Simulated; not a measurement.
A run. Input:

Input:
```yaml
crystal:
  lattice:
    - [-2.0070147171, 2.4317105586, 2.7175030781]
    - [2.0070147171, -2.4317105586, 2.7175030781]
    - [2.0070147171, 2.4317105586, -2.7175030781]
  atoms:
    - { symbol: La, position: [0.0, 0.0, 0.0] }
    - { symbol: C, position: [0.6323797475, 0.5, 0.1323797475] }
    - { symbol: C, position: [0.3676202525, 0.5, 0.8676202525] }
kpoints:
  mp_grid: { grid: [13, 13, 13] }
hamiltonian:
  xc: r2scan
  pseudopotentials: { kind: paw }
scf:
  occupations: { method: gaussian, width: 0.05 }
relax:
  f_tol: 0.002
  max_steps: 60
  cell: { stress_tol: 0.015 }
output: { eigenvalues: true }
```

Output (shortened):

```
Pseudopotential: La, paw, valence charge 11
Pseudopotential: C, paw, valence charge 4
Functional definition: r2SCAN
Crystal: 3 atoms, lattice volume = 53.051 Å³
Basis set: ecut = 500 eV, 1343 PW (Γ), exchange–correlation on 128×128×128 points (64 copies of the dense FFT grid, shifted against one another)
Bands: 14, of which v1, the nominal top of the filled ones, is band 10 counted from 1 (9 counted from 0)
Symmetry: 8 space group operations
Space group: Immm (ITA 71), of the structure as read, at distance tolerance 3.8e-5 Å
k-points: 343 of 2197
SCF iter   1: F=—  HF=-6768.757971 eV  |F-HF|=—  |Δ(HF+E_count)|=         —  Δρ=1.03e-2  dr2=8.10e-2  dr2_τ=3.04e-1  ethr=1.77e-3  ⟨swp⟩=4.3  Hψ=24213  notcnv=0
preconditioner: auto → Kerker (q_TF=auto, 2.299 Å⁻¹)
SCF iter   2: F=—  HF=-6768.787691 eV  |F-HF|=—  |Δ(HF+E_count)|=   2.97e-2  Δρ=5.99e-3  dr2=2.50e-2  dr2_τ=6.38e-4  ethr=4.26e-4  ⟨swp⟩=3.9  Hψ=12823  notcnv=0  defer=141
SCF iter   3: F=—  HF=-6768.781444 eV  |F-HF|=—  |Δ(HF+E_count)|=   6.25e-3  Δρ=1.28e-3  dr2=8.86e-4  dr2_τ=3.45e-5  ethr=1.32e-4  ⟨swp⟩=3.6  Hψ=10279  notcnv=0  defer=146
SCF iter   4: F=—  HF=-6768.781735 eV  |F-HF|=—  |Δ(HF+E_count)|=   2.91e-4  Δρ=3.57e-4  dr2=9.18e-5  dr2_τ=3.18e-6  ethr=4.66e-6  ⟨swp⟩=2.9  Hψ=9473  notcnv=0  defer=141
SCF iter   5: F=—  HF=-6768.781773 eV  |F-HF|=—  |Δ(HF+E_count)|=   3.78e-5  Δρ=8.35e-5  dr2=4.77e-6  dr2_τ=2.62e-7  ethr=4.83e-7  ⟨swp⟩=2.1  Hψ=7675  notcnv=0  defer=141
SCF iter   6: F=—  HF=-6768.781774 eV  |F-HF|=—  |Δ(HF+E_count)|=   1.75e-6  Δρ=2.30e-5  dr2=2.65e-7  dr2_τ=1.32e-8  ethr=2.51e-8  ⟨swp⟩=2.5  Hψ=7394  notcnv=0  defer=141
SCF iter   7: F=-6768.781775 eV  HF=-6768.781775 eV  |F-HF|=2.40e-9  |Δ(HF+E_count)|=   1.57e-7  Δρ=6.60e-6  dr2=3.84e-8  dr2_τ=1.47e-9  ethr=5.26e-10  ⟨swp⟩=8.1  Hψ=25277  notcnv=0
SCF 1 converged in 7 iterations: F = -6768.781775 eV  dr2 = 3.84e-8
relax step   1: F+E_penalty+E_count = -6768.78177453 eV  Δ(F+E_penalty+E_count) = +0.000e0 eV  max|allowed force component| = 9.518e-3 eV/Å  Δτ_max = 0.0000 Å  P = +0.019 GPa  Ω = 53.051 Å³  (7 SCF iters, dr2 threshold 1.00e-7 eV, accepted)
Crystal: 3 atoms, lattice volume = 53.063 Å³
Basis set: ecut = 500 eV, 1351 PW (Γ), exchange–correlation on 128×128×128 points (64 copies of the dense FFT grid, shifted against one another)
iter 1 solved again at ethr=9.52e-8 eV; its pass at ethr=3.10e-3 eV (dr2=1.81e-5 eV) is discarded
SCF iter   1: F=—  HF=-6768.781735 eV  |F-HF|=—  |Δ(HF+E_count)|=         —  Δρ=2.15e-4  dr2=1.65e-5  dr2_τ=2.00e-5  ethr=9.52e-8  ⟨swp⟩=3.1  Hψ=43978  notcnv=0
preconditioner: auto → Kerker (q_TF=auto, 2.299 Å⁻¹)
SCF iter   2: F=—  HF=-6768.781785 eV  |F-HF|=—  |Δ(HF+E_count)|=   4.99e-5  Δρ=1.18e-4  dr2=4.54e-6  dr2_τ=1.13e-7  ethr=8.67e-8  ⟨swp⟩=2.0  Hψ=8073  notcnv=0
SCF iter   3: F=—  HF=-6768.781785 eV  |F-HF|=—  |Δ(HF+E_count)|=   1.70e-7  Δρ=1.90e-5  dr2=1.59e-7  dr2_τ=9.69e-9  ethr=2.39e-8  ⟨swp⟩=2.0  Hψ=6359  notcnv=0
SCF iter   4: F=—  HF=-6768.781785 eV  |F-HF|=—  |Δ(HF+E_count)|=   2.75e-7  Δρ=7.97e-6  dr2=3.20e-8  dr2_τ=1.63e-9  ethr=1.68e-10  ⟨swp⟩=6.0  Hψ=26603  notcnv=0
SCF iter   5: F=-6768.781785 eV  HF=-6768.781785 eV  |F-HF|=3.59e-9  |Δ(HF+E_count)|=   3.04e-8  Δρ=2.80e-6  dr2=4.12e-9  dr2_τ=1.98e-10  ethr=1.68e-10  ⟨swp⟩=4.1  Hψ=16108  notcnv=0
SCF 2 converged in 5 iterations: F = -6768.781785 eV  dr2 = 4.12e-9
relax step   2: F+E_penalty+E_count = -6768.78178508 eV  Δ(F+E_penalty+E_count) = -1.055e-5 eV  max|allowed force component| = 9.358e-3 eV/Å  Δτ_max = 0.0006 Å  P = -0.003 GPa  Ω = 53.063 Å³  energy of the carried Pulay correction = -2.800e-6 eV  (5 SCF …
Crystal: 3 atoms, lattice volume = 53.054 Å³
iter 1 solved again at ethr=1.59e-8 eV; its pass at ethr=3.10e-3 eV (dr2=3.01e-6 eV) is discarded
SCF iter   1: F=—  HF=-6768.781795 eV  |F-HF|=—  |Δ(HF+E_count)|=         —  Δρ=8.61e-5  dr2=3.12e-6  dr2_τ=2.78e-6  ethr=1.59e-8  ⟨swp⟩=2.9  Hψ=43402  notcnv=0
preconditioner: auto → Kerker (q_TF=auto, 2.299 Å⁻¹)
SCF iter   2: F=—  HF=-6768.781804 eV  |F-HF|=—  |Δ(HF+E_count)|=   9.28e-6  Δρ=4.95e-5  dr2=1.00e-6  dr2_τ=1.40e-8  ethr=1.59e-8  ⟨swp⟩=2.0  Hψ=8074  notcnv=0
SCF iter   3: F=—  HF=-6768.781804 eV  |F-HF|=—  |Δ(HF+E_count)|=   2.21e-7  Δρ=8.42e-6  dr2=3.29e-8  dr2_τ=2.40e-9  ethr=5.26e-9  ⟨swp⟩=2.0  Hψ=6308  notcnv=0
SCF iter   4: F=-6768.781804 eV  HF=-6768.781804 eV  |F-HF|=1.24e-8  |Δ(HF+E_count)|=   3.62e-8  Δρ=5.72e-6  dr2=1.40e-8  dr2_τ=4.64e-10  ethr=1.17e-10  ⟨swp⟩=4.8  Hψ=16513  notcnv=0
SCF 3 converged in 4 iterations: F = -6768.781804 eV  dr2 = 1.40e-8
relax step   3: F+E_penalty+E_count = -6768.78180431 eV  Δ(F+E_penalty+E_count) = -1.923e-5 eV  max|allowed force component| = 1.085e-3 eV/Å  Δτ_max = 0.0001 Å  P = +0.004 GPa  Ω = 53.054 Å³  energy of the carried Pulay correction = -7.593e-7 eV  (4 SCF …
Crystal: 3 atoms, lattice volume = 53.054 Å³
iter 1 solved again at ethr=1.30e-7 eV; its pass at ethr=3.10e-3 eV (dr2=2.48e-5 eV) is discarded
SCF iter   1: F=—  HF=-6768.781804 eV  |F-HF|=—  |Δ(HF+E_count)|=         —  Δρ=5.76e-6  dr2=1.36e-8  dr2_τ=1.29e-9  ethr=1.30e-7  ⟨swp⟩=3.9  Hψ=38640  notcnv=0
preconditioner: auto → Kerker (q_TF=auto, 2.299 Å⁻¹)
SCF iter   2: F=—  HF=-6768.781804 eV  |F-HF|=—  |Δ(HF+E_count)|=   1.07e-7  Δρ=4.04e-6  dr2=7.35e-9  dr2_τ=4.09e-10  ethr=7.14e-11  ⟨swp⟩=2.7  Hψ=8641  notcnv=0
SCF iter   3: F=—  HF=-6768.781804 eV  |F-HF|=—  |Δ(HF+E_count)|=   5.71e-9  Δρ=1.54e-6  dr2=1.31e-9  dr2_τ=4.24e-10  ethr=3.87e-11  ⟨swp⟩=2.0  Hψ=8080  notcnv=0
SCF iter   4: F=—  HF=-6768.781804 eV  |F-HF|=—  |Δ(HF+E_count)|=  2.54e-10  Δρ=8.03e-7  dr2=2.91e-10  dr2_τ=4.85e-11  ethr=6.87e-12  ⟨swp⟩=2.5  Hψ=6472  notcnv=0
SCF iter   5: F=—  HF=-6768.781804 eV  |F-HF|=—  |Δ(HF+E_count)|=  5.46e-12  Δρ=1.41e-7  dr2=1.29e-11  dr2_τ=1.84e-12  ethr=1.53e-12  ⟨swp⟩=2.1  Hψ=6883  notcnv=0
SCF iter   6: F=-6768.781804 eV  HF=-6768.781804 eV  |F-HF|=4.55e-12  |Δ(HF+E_count)|=  9.09e-13  Δρ=4.43e-8  dr2=9.50e-13  dr2_τ=7.82e-14  ethr=1.00e-12  ⟨swp⟩=5.9  Hψ=20036  notcnv=0
SCF 4 converged in 6 iterations: F = -6768.781804 eV  dr2 = 9.50e-13
relax step   4: F+E_penalty+E_count = -6768.78180401 eV  Δ(F+E_penalty+E_count) = +3.095e-7 eV  max|allowed force component| = 1.089e-3 eV/Å  Δτ_max = 0.0000 Å  P = +0.004 GPa  Ω = 53.054 Å³  stress off target by 1.39e-2 GPa  SCF on the basis re-selected at …
basis re-selected at this cell: Δ(F+E_penalty+E_count) = +3.095e-7 eV, ΔP =  0.000 GPa vs the last step
the relaxation is at rest under the 8 symmetry operations that the run kept from its start: a minimum is not shown …
SCF converged after 6 iterations
Free energy (F): -6768.781804 eV
Harris-Foulkes:  -6768.781804 eV  (|F-HF|=4.55e-12)
Internal energy: -6768.779851 eV  (E = F + TS)
E sigma→0 (E₀):  -6768.780827 eV
Entropy (-TS):   -0.001953 eV (-0.651 meV/atom)
Fermi energy:    10.363784 eV
--- Per-component energies (eV) ---
  E_band       = -47.244149
  E_kinetic    = 365.177019
  E_local      = -543.861012  (includes V_loc(G=0)·N_el)
  E_nonlocal   = 149.530106
  E_hartree    = 165.783645
  E_xc         = -225.642159
  E_vxc        = -289.079300  (∫ρ·V_xc dr)
  E_paw        = -5638.920257  (= ΣΔE_a)
  E_vpaw       = -75.619308  (= ΣTr[D̂ρ^β])
  E_aug_tail   = 0.000007  (compensation charges beyond the density's cutoff)
  E_vtau       = 15.041045  (kinetic-family band-sum trace: ∫τ·v_τ [+ j·A + Jᵃ·Aᵃ] dr)
  E_ewald      = -1040.866162
  E_core_change = 0.018965  (= ΣΔE_core)
  E_smearing   = -0.001953  (= −TS)
  E_closure    = 0.000000  (closes the sum)
  Σ components = -6768.781804   (vs F -6768.781804, Δ=0.00e0)
  [band-id]    e_kinetic+e_local+e_nonlocal+2·e_hartree+e_vxc+e_vpaw+e_augmentation_tail+e_vtau = -47.244156   (vs E_band -47.244149, Δ=-6.66e-6)
--- Forces (eV/Å), atoms counted from 1 ---
  atom   1  La     0.00000000     0.00000000     0.00000000
  atom   2  C      0.00000000     0.00108900     0.00000000
  atom   3  C      0.00000000    -0.00108900     0.00000000
  max |Σ_I F_I| component: 0.00e0 eV/Å
--- Stress (GPa, compression-positive) ---
       -0.001012       0.000000       0.000000
        0.000000       0.013867       0.000000
        0.000000       0.000000      -0.002140
  P = ⅓ Tr σ = 0.0036 GPa (0.036 kbar)
--- Band table (eV; the first three rows and the last of 343) ---
  k-point 0: bands = ["-23.6237", "-6.8471", "-6.7159", "-6.6127", "-5.6353", "4.2366", "5.1460", "6.5404", "6.8317", "8.5919", "9.6561", "12.2109", "12.2757", "12.3206"]
  k-point 1: bands = ["-23.6187", "-6.9047", "-6.7293", "-6.6812", "-5.5276", "3.9637", "5.3746", "6.4536", "6.7981", "8.6770", "9.9630", "11.9844", "12.3763", "12.5353"]
  k-point 2: bands = ["-23.6046", "-7.0748", "-6.7663", "-6.7633", "-5.3466", "3.5826", "5.6930", "6.2992", "6.7358", "8.8333", "10.6477", "11.8506", "12.5432", "12.7025"]
  k-point 342: bands = ["-23.5232", "-7.3209", "-7.2648", "-6.9213", "-5.5520", "4.1608", "5.6962", "6.3785", "6.4755", "10.8614", "11.4305", "12.4880", "12.5295", "12.7611"]
--- Relaxed structure (3 steps of the walk, 3 accepted, 1 SCFs on fresh bases) ---
  F+E_penalty+E_count = -6768.78180401 eV   max|allowed force component| = 1.089e-3 eV/Å   (the final SCF, on the basis selected at the relaxed cell)
  cell:  # Å, volume = 53.0542 Å³
    - [-2.009422660074861, 2.4299694340572344, 2.7163626855066068]
    - [2.009422660074861, -2.4299694340572344, 2.7163626855066068]
    - [2.009422660074861, 2.4299694340572344, -2.7163626855066068]
  atoms:
    - { symbol: La, position: [0.0, 0.0, 0.0] }
    - { symbol: C, position: [0.6324938331379997, 0.5000000000000001, 0.1324938331379995] }
    - { symbol: C, position: [0.36750616686200055, 0.5000000000000001, 0.8675061668620005] }
```

Cost: about 2.4 core-minutes (a rough figure) on shared cores.

The workflow started from a Materials Project entry (that database holds measured and hypothetical structures alike); the Crystallography Open Database copy checked does not list it. COD files the formula under space group No. 139. Whether it is the stable phase at ambient conditions was not checked. The r²SCAN relaxation kept the symmetry of its start; its stability against distortions is not shown here. Scalar-relativistic: spin–orbit coupling is off unless named, which matters more the heavier the elements.

Potentials: the later of the program's two PAW sets.

The program is a plane-wave DFT code.
